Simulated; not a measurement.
Task: Each is relaxed and computed with an electronic-structure code at the r²SCAN level (PAW). Which is the only one with a gap?
(A) SiB2Mo5, I4/mcm (Si on 4a, B on 8h, Mo on 4c, Mo on 16l)
(B) CaB2C2, I4/mcm (Ca on 4a, B on 8h, C on 8h)
(C) Fe2B, I4/mcm (Fe on 8h, B on 4a)
(D) BW2, I4/mcm (B on 4a, W on 8h)

Result: B, CaB2C2, I4/mcm (Ca on 4a, B on 8h, C on 8h). CaB2C2: gap 0.67 eV (indirect); Fe2B: metal; SiB2Mo5: metal; BW2: metal. Spin orders computed, not proven ground states: Fe2B, I4/mcm (Fe on 8h, B on 4a) ferromagnetic. Standing as an ambient phase not checked: CaB2C2, I4/mcm (Ca on 4a, B on 8h, C on 8h); Fe2B, I4/mcm (Fe on 8h, B on 4a); SiB2Mo5, I4/mcm (Si on 4a, B on 8h, Mo on 4c, Mo on 16l); BW2, I4/mcm (B on 4a, W on 8h). Perhaps ordered models of mixed-site phases: CaB2C2, I4/mcm (Ca on 4a, B on 8h, C on 8h). All cells were relaxed under the symmetry of their starts (and spin orders); stability against distortions was not tested throughout. Rows with no word on spin ran without spin polarisation. Spin–orbit coupling is left out wherever it is not named.

Potentials: the later of the program's two PAW sets.
